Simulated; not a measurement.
Input:

Input:
```yaml
crystal:
  lattice:
    - [5.7094895479, 0.0, 0.0]
    - [-2.854744774, 4.9445629911, 0.0]
    - [0.0, 0.0, 4.6151785218]
  atoms:
    - { symbol: K, position: [0.3333333333, 0.6666666667, 0.7164586614] }
    - { symbol: K, position: [0.6666666667, 0.3333333333, 0.2835413386] }
    - { symbol: Pd, position: [0.0, 0.0, 0.0] }
    - { symbol: F, position: [0.8373313657, 0.1626686343, 0.7736265527] }
    - { symbol: F, position: [0.1626686343, 0.8373313657, 0.2263734473] }
    - { symbol: F, position: [0.8373313657, 0.6746627314, 0.7736265527] }
    - { symbol: F, position: [0.1626686343, 0.3253372686, 0.2263734473] }
    - { symbol: F, position: [0.3253372686, 0.1626686343, 0.7736265527] }
    - { symbol: F, position: [0.6746627314, 0.8373313657, 0.2263734473] }
kpoints:
  mp_grid: { grid: [6, 6, 6] }
hamiltonian:
  xc: r2scan
  pseudopotentials: { kind: paw }
scf:
  occupations: { method: gaussian, width: 0.01 }
relax:
  f_tol: 0.01
  max_steps: 60
  cell: { stress_tol: 0.015 }
output: { eigenvalues: true }
```

Output (shortened):

```
Pseudopotential: K, paw, valence charge 9
Pseudopotential: Pd, paw, valence charge 18
Pseudopotential: F, paw, valence charge 7
Functional definition: r2SCAN
Crystal: 9 atoms, lattice volume = 130.291 Å³
Basis set: ecut = 500 eV, 3353 PW (Γ), exchange–correlation on 180×180×144 points (64 copies of the dense FFT grid, shifted against one another)
Bands: 48, of which v1, the nominal top of the filled ones, is band 39 counted from 1 (38 counted from 0)
Symmetry: 12 space group operations
Space group: P-3m1 (ITA 164), of the structure as read, at distance tolerance 5.1e-5 Å
k-points: 34 of 216
SCF iter   1: F=—  HF=-14932.763515 eV  |F-HF|=—  |Δ(HF+E_count)|=         —  Δρ=1.25e-2  dr2=1.70e-1  dr2_τ=3.59e-1  ethr=1.77e-3  ⟨swp⟩=7.8  Hψ=6992  notcnv=0
preconditioner: auto → Resta (q_TF=auto, 2.505 Å⁻¹)
SCF iter   2: F=—  HF=-14932.865494 eV  |F-HF|=—  |Δ(HF+E_count)|=   1.02e-1  Δρ=6.38e-3  dr2=2.98e-2  dr2_τ=1.08e-2  ethr=2.17e-4  ⟨swp⟩=2.6  Hψ=3263  notcnv=0  defer=88
SCF iter   3: F=—  HF=-14932.861767 eV  |F-HF|=—  |Δ(HF+E_count)|=   3.73e-3  Δρ=2.80e-3  dr2=4.38e-3  dr2_τ=7.10e-4  ethr=3.83e-5  ⟨swp⟩=2.7  Hψ=2377  notcnv=0  defer=88
SCF iter   4: F=—  HF=-14932.861408 eV  |F-HF|=—  |Δ(HF+E_count)|=   3.59e-4  Δρ=4.07e-4  dr2=1.71e-4  dr2_τ=2.06e-5  ethr=5.62e-6  ⟨swp⟩=3.0  Hψ=2810  notcnv=0  defer=88
SCF iter   5: F=—  HF=-14932.861419 eV  |F-HF|=—  |Δ(HF+E_count)|=   1.09e-5  Δρ=1.42e-4  dr2=1.51e-5  dr2_τ=2.69e-6  ethr=2.19e-7  ⟨swp⟩=2.0  Hψ=2985  notcnv=0  defer=88
SCF iter   6: F=—  HF=-14932.861362 eV  |F-HF|=—  |Δ(HF+E_count)|=   5.68e-5  Δρ=2.52e-5  dr2=7.19e-7  dr2_τ=2.85e-7  ethr=1.93e-8  ⟨swp⟩=2.9  Hψ=3260  notcnv=0  defer=88
SCF iter   7: F=-14932.861363 eV  HF=-14932.861362 eV  |F-HF|=5.24e-8  |Δ(HF+E_count)|=   6.12e-7  Δρ=6.87e-6  dr2=5.17e-8  dr2_τ=7.74e-9  ethr=1.28e-10  ⟨swp⟩=10.2  Hψ=7099  notcnv=0
SCF 1 converged in 7 iterations: F = -14932.861363 eV  dr2 = 5.17e-8
relax step   1: F+E_penalty+E_count = -14932.86136253 eV  Δ(F+E_penalty+E_count) = +0.000e0 eV  max|allowed force component| = 6.218e-4 eV/Å  Δτ_max = 0.0000 Å  P = -0.002 GPa  Ω = 130.291 Å³  (7 SCF iters, dr2 threshold 1.00e-7 eV, accepted)
Crystal: 9 atoms, lattice volume = 130.291 Å³
iter 1 solved again at ethr=3.48e-7 eV; its pass at ethr=3.10e-3 eV (dr2=2.71e-4 eV) is discarded
SCF iter   1: F=—  HF=-14932.861428 eV  |F-HF|=—  |Δ(HF+E_count)|=         —  Δρ=6.96e-6  dr2=5.21e-8  dr2_τ=7.56e-9  ethr=3.48e-7  ⟨swp⟩=3.3  Hψ=11832  notcnv=0
preconditioner: auto → Resta (q_TF=auto, 2.505 Å⁻¹)
SCF iter   2: F=—  HF=-14932.861363 eV  |F-HF|=—  |Δ(HF+E_count)|=   6.58e-5  Δρ=4.32e-6  dr2=2.34e-8  dr2_τ=2.60e-9  ethr=6.68e-11  ⟨swp⟩=2.0  Hψ=2798  notcnv=0
SCF iter   3: F=—  HF=-14932.861363 eV  |F-HF|=—  |Δ(HF+E_count)|=   2.48e-8  Δρ=1.43e-6  dr2=2.63e-9  dr2_τ=4.56e-10  ethr=3.01e-11  ⟨swp⟩=2.0  Hψ=2580  notcnv=0
SCF iter   4: F=—  HF=-14932.861363 eV  |F-HF|=—  |Δ(HF+E_count)|=  3.42e-10  Δρ=4.10e-7  dr2=1.80e-10  dr2_τ=4.42e-11  ethr=3.37e-12  ⟨swp⟩=2.0  Hψ=2232  notcnv=0
SCF iter   5: F=—  HF=-14932.861363 eV  |F-HF|=—  |Δ(HF+E_count)|=  6.18e-11  Δρ=1.66e-7  dr2=1.71e-11  dr2_τ=4.65e-12  ethr=1.00e-12  ⟨swp⟩=1.0  Hψ=1632  notcnv=0
SCF iter   6: F=-14932.861363 eV  HF=-14932.861363 eV  |F-HF|=7.28e-12  |Δ(HF+E_count)|=  7.28e-12  Δρ=5.09e-8  dr2=1.73e-12  dr2_τ=7.64e-13  ethr=1.00e-12  ⟨swp⟩=5.0  Hψ=6417  notcnv=0
SCF 2 converged in 6 iterations: F = -14932.861363 eV  dr2 = 1.73e-12
relax step   2: F+E_penalty+E_count = -14932.86136254 eV  Δ(F+E_penalty+E_count) = -6.650e-9 eV  max|allowed force component| = 6.407e-4 eV/Å  Δτ_max = 0.0000 Å  P = -0.002 GPa  Ω = 130.291 Å³  stress off target by 4.01e-3 GPa  SCF on the basis re-selected at …
basis re-selected at this cell: Δ(F+E_penalty+E_count) = -6.650e-9 eV, ΔP = +0.000 GPa vs the last step
the relaxation is at rest under the 12 symmetry operations that the run kept from its start: a minimum is not shown …
SCF converged after 6 iterations
Free energy (F): -14932.861363 eV
Harris-Foulkes:  -14932.861363 eV  (|F-HF|=7.28e-12)
Internal energy: -14932.861363 eV  (E = F + TS)
E sigma→0 (E₀):  -14932.861363 eV
Fermi energy:    4.202847 eV
--- Per-component energies (eV) ---
  E_band       = -873.561443
  E_kinetic    = 2259.191946
  E_local      = -8120.322124  (includes V_loc(G=0)·N_el)
  E_nonlocal   = 677.409856
  E_hartree    = 3161.245993
  E_xc         = -902.137932
  E_vxc        = -1299.501496  (∫ρ·V_xc dr)
  E_paw        = -6559.232674  (= ΣΔE_a)
  E_vpaw       = -803.083798  (= ΣTr[D̂ρ^β])
  E_aug_tail   = 0.006231  (compensation charges beyond the density's cutoff)
  E_vtau       = 90.245919  (kinetic-family band-sum trace: ∫τ·v_τ [+ j·A + Jᵃ·Aᵃ] dr)
  E_ewald      = -5447.989854
  E_core_change = -1.032806  (= ΣΔE_core)
  E_smearing   =  0.000000  (= −TS)
  E_closure    =  0.000000  (closes the sum)
  Σ components = -14932.861363   (vs F -14932.861363, Δ=0.00e0)
  [band-id]    e_kinetic+e_local+e_nonlocal+2·e_hartree+e_vxc+e_vpaw+e_augmentation_tail+e_vtau = -873.561479   (vs E_band -873.561443, Δ=-3.60e-5)
--- Forces (eV/Å), atoms counted from 1 ---
  atom   1  K      0.00000000     0.00000000     0.00026805
  atom   2  K      0.00000000     0.00000000    -0.00026805
  atom   3  Pd     0.00000000     0.00000000     0.00000000
  atom   4  F      0.00055488    -0.00032036    -0.00029615
  atom   5  F     -0.00055488     0.00032036     0.00029615
  atom   6  F      0.00000000     0.00064072    -0.00029615
  atom   7  F      0.00000000    -0.00064072     0.00029615
  atom   8  F     -0.00055488    -0.00032036    -0.00029615
  atom   9  F      0.00055488     0.00032036     0.00029615
  max |Σ_I F_I| component: 1.19e-18 eV/Å
--- Stress (GPa, compression-positive) ---
       -0.004009       0.000000       0.000000
        0.000000      -0.004009       0.000000
        0.000000       0.000000       0.002332
  P = ⅓ Tr σ = -0.0019 GPa (-0.019 kbar)
--- Band table (eV; the first three rows and the last of 34) ---
  k-point 0: bands = ["-84.7589", "-49.5893", "-49.5893", "-49.4654", "-24.5541", "-24.4994", "-19.7513", "-19.2926", "-19.2926", "-19.2223", "-19.2223", "-19.1412", "-7.4107", "-7.4107", "-7.3552", "-7.2195", "-7.2195", "-7.1943", "-2.5210", "-2.5210", …
  k-point 1: bands = ["-84.7589", "-49.5893", "-49.5893", "-49.4655", "-24.5491", "-24.5010", "-19.7364", "-19.3092", "-19.3092", "-19.2043", "-19.2043", "-19.1661", "-7.4044", "-7.4044", "-7.3394", "-7.2375", "-7.2375", "-7.2065", "-2.5291", "-2.5291", …
  k-point 2: bands = ["-84.7589", "-49.5892", "-49.5892", "-49.4655", "-24.5373", "-24.5061", "-19.7022", "-19.3315", "-19.3315", "-19.2203", "-19.1794", "-19.1794", "-7.3847", "-7.3847", "-7.3057", "-7.2806", "-7.2806", "-7.2335", "-2.5445", "-2.5445", …
  k-point 33: bands = ["-84.7589", "-49.5892", "-49.5892", "-49.4656", "-24.5167", "-24.5167", "-19.5941", "-19.4025", "-19.4025", "-19.2101", "-19.2101", "-19.1679", "-7.3352", "-7.3352", "-7.3078", "-7.2199", "-7.2099", "-7.2099", "-2.6878", "-2.6878", …
--- Relaxed structure (1 steps of the walk, 1 accepted, 1 SCFs on fresh bases) ---
  F+E_penalty+E_count = -14932.86136254 eV   max|allowed force component| = 6.407e-4 eV/Å   (the final SCF, on the basis selected at the relaxed cell)
  cell:  # Å, volume = 130.2908 Å³
    - [5.709489547886646, 2.886754152579736e-11, 0.0]
    - [-2.854744773968323, 4.944562991097131, 0.0]
    - [0.0, 0.0, 4.6151785218]
  atoms:
    - { symbol: K, position: [0.3333333333333333, 0.6666666666666667, 0.7164586614] }
    - { symbol: K, position: [0.6666666666666667, 0.3333333333333333, 0.2835413386] }
    - { symbol: Pd, position: [0.0, 0.0, 0.0] }
    - { symbol: F, position: [0.8373313657000001, 0.16266863429999998, 0.7736265527] }
    - { symbol: F, position: [0.16266863429999995, 0.8373313657, 0.2263734473] }
    - { symbol: F, position: [0.8373313657000001, 0.6746627314, 0.7736265527] }
    - { symbol: F, position: [0.16266863429999998, 0.3253372686, 0.2263734473] }
    - { symbol: F, position: [0.3253372686, 0.1626686343, 0.7736265527] }
    - { symbol: F, position: [0.6746627314, 0.8373313657, 0.2263734473] }
```

Cost: around 60 core-seconds (rough) on shared cores.

The workflow started from a Materials Project entry (that database holds measured and hypothetical structures alike); the Crystallography Open Database files this formula in space group No. 164, but the cells were not matched. Whether it is the stable phase at ambient conditions was not checked. The cell was relaxed with r²SCAN under the symmetry of its start; its stability against distortions is not shown here. The run is not spin-polarised. Spin–orbit coupling is left out wherever it is not named.

Potentials: the later of the program's two PAW sets.

The program is a plane-wave DFT code.
